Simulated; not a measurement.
# Order or clustering in the alloy of GaAs and InAs, share of InAs 0.375

Calculated with an electronic-structure code (density functional theory, PAW, plane waves); no spin–orbit coupling unless a column names it. Zincblende supercells of 64 atoms, Ga20In12As32, each with another arrangement on the 32 mixed sites. Volume and atoms (shape held) were relaxed with PBEsol at the single k point (¼, ¼, ¼) without its symmetry partners. A random alloy has 0.469 of its neighbour pairs on the mixed sites unlike.

```
cell                      made as  unlike share, first neighbours  second neighbours
   A  unlike neighbours preferred                           0.583              0.208
   B                    clustered                           0.375              0.375
   C                       random                           0.500              0.583
   D                  quasirandom                           0.469              0.500
```

Question: Which arrangement is likely lowest, and does the alloy prefer like or unlike neighbours?

Answer: PBEsol: D.

```tsv
cell	PBEsol (meV per atom above the lowest)	volume per atom (Å³)
A	3.4	24.65
B	4.2	24.65
C	2.1	24.63
D	0.0	24.62
```

By PBEsol the spread is 0.27 eV for the cell, 22 meV per atom of the rarer kind; kT is 26 meV at 300 K and 86 meV at 1000 K. No preference is resolved: the energy doesn't follow the share of unlike first neighbours alone.

One sample of each arrangement in one small cell. Such cells bear on short-range order within one coherent crystal, not on whether the alloy separates into two; ordered cells could also gain by a change of shape or angles that was held.

Cost: 4 timed runs behind this (inputs of 64 atoms) took 12 to 27 s of wall time each, on one NVIDIA H100 GPU, with 4 threads of AMD EPYC 7R13. Launch command: `dft run in.yaml --threads 4 --pin off --max-ram 61750MiB --runs-dir r --events-out ev --progress --plain --backend cuda --devices 0, --max-vram 37GiB`. The hosts were shared, so the times are rough. The program was a development build.
